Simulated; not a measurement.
An input:

Input:
```yaml
crystal:
  lattice:
    - [-2.0953812829, 2.0953812829, 6.9803895036]
    - [2.0953812829, -2.0953812829, 6.9803895036]
    - [2.0953812829, 2.0953812829, -6.9803895036]
  atoms:
    - { symbol: La, position: [0.2522312143, 0.2522312143, 0.0] }
    - { symbol: La, position: [0.0022312143, 0.5022312143, 0.5] }
    - { symbol: Si, position: [0.8316895541, 0.8316895541, 0.0] }
    - { symbol: Si, position: [0.5816895541, 0.0816895541, 0.5] }
    - { symbol: Ni, position: [0.4123592317, 0.9123592317, 0.5] }
    - { symbol: Ni, position: [0.6623592317, 0.6623592317, 0.0] }
kpoints:
  mp_grid: { grid: [14, 14, 14] }
hamiltonian:
  xc: r2scan
  pseudopotentials: { kind: paw }
scf:
  occupations: { method: gaussian, width: 0.05 }
relax:
  f_tol: 0.01
  max_steps: 60
  cell: { stress_tol: 0.008 }
output: { eigenvalues: true }
```

Q: How many symmetry operations and irreducible k-points will the run report?

A: 8 operations, 244 of 2744 k-points.

Q: With a cutoff of 500 eV, how many plane waves at Γ?

A: 3145.

It took around 25 core-minutes (rough) on shared server cores.

Space group I4_1md. The workflow started from a Materials Project entry (that database holds measured and hypothetical structures alike); the Crystallography Open Database copy checked does not list it. With Si and Ni taken as one species the cell has the higher symmetry I4_1/amd, so it may be an ordered model of a mixed-site phase. Whether it is the stable phase at ambient conditions was not checked. Symmetry was held in the r²SCAN relaxation; whether a distortion lowers the energy is not shown. The run is not spin-polarised. Spin–orbit coupling is left out wherever it is not named.

Potentials: the later of the program's two PAW sets.

The program is a plane-wave DFT code.
